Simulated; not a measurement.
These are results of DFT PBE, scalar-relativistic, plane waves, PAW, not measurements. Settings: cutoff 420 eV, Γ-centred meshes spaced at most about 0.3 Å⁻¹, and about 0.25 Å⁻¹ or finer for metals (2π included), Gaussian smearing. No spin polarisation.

Temperature and zero-point effects are left out.

Two relaxed structures of ZnGaH:

1.

Space group P4/mmm (No. 123). a = 3.716 Å, b = 3.716 Å, c = 3.587 Å, α = 90.00°, β = 90.00°, γ = 90.00°
```json
{"atom": "Zn", "site": "1d", "symmetry": "4/mmm", "x": "0.5000", "y": "0.5000", "z": "0.5000"}
{"atom": "Ga", "site": "1b", "symmetry": "4/mmm", "x": "0.0000", "y": "0.0000", "z": "0.5000"}
{"atom": "H", "site": "1a", "symmetry": "4/mmm", "x": "0.0000", "y": "0.0000", "z": "0.0000"}
```

2.

Space group Pmma (No. 51). a = 7.001 Å, b = 2.687 Å, c = 4.654 Å, α = 90.00°, β = 90.00°, γ = 90.00°
| atom | site | symmetry | x | y | z |
| --- | --- | --- | --- | --- | --- |
| Zn | 2b | .2/m. | 0.0000 | 0.5000 | 0.0000 |
| Ga | 2c | .2/m. | 0.0000 | 0.0000 | 0.5000 |
| H | 2e | mm2 | 0.7500 | 0.0000 | 0.5597 |

**Question.** Which form is favoured at zero pressure, and by what margin per atom?

**Answer.** Cell 2 is lower, by 89 meV/atom. Cell 1 has space group P4/mmm (No. 123), 16.5 Å³/atom and no gap on its mesh; cell 2 has space group Pmma (No. 51), 14.6 Å³/atom and no gap. Counting H atoms around Ga and Zn (those within 1.25 times the shortest such distance or 1.15 times the sum of covalent radii; a plus sign parts nearer from farther groups; the shortest distance is added where it is long for a bond), cell 1 has Zn 8 from 3.2 Å, Ga 2 and cell 2 has Zn 4+4 from 3.0 Å, Ga 2. The denser one is the lower, and pressure would at first widen the difference. Even the lower one lies +0.25 eV/atom against the reference forms of the elements (uncorrected), so neither is stable at this level. In cell 1, around Zn lie 4 Ga at 2.63 Å; Ga has 2 H at 1.79 Å and 4 Zn at 2.63 Å; H has 2 Ga at 1.79 Å. In cell 2, Zn is surrounded by 2 Zn at 2.69 Å, 4 Ga at 2.69 Å, 4 H at 3.01 Å, 4 H at 3.41 Å and 2 Zn at 3.50 Å; around Ga lie 2 H at 1.77 Å, 2 Ga at 2.69 Å and 4 Zn at 2.69 Å; H is surrounded by 2 Ga at 1.77 Å, 2 H at 2.69 Å, 4 Zn at 3.01 Å, 4 Ga at 3.22 Å and 4 Zn at 3.41 Å. Origin: cell 1, invented; cell 2, invented, then shaken at random and relaxed again. Shaken at random and relaxed again, cell 1 falls into cell 2, 89 meV/atom lower, so it is a saddle point or a shallow minimum.

With hydrogen, zero-point motion can shift such differences by 10 meV/atom or more. Cells without such a test can be saddle points.
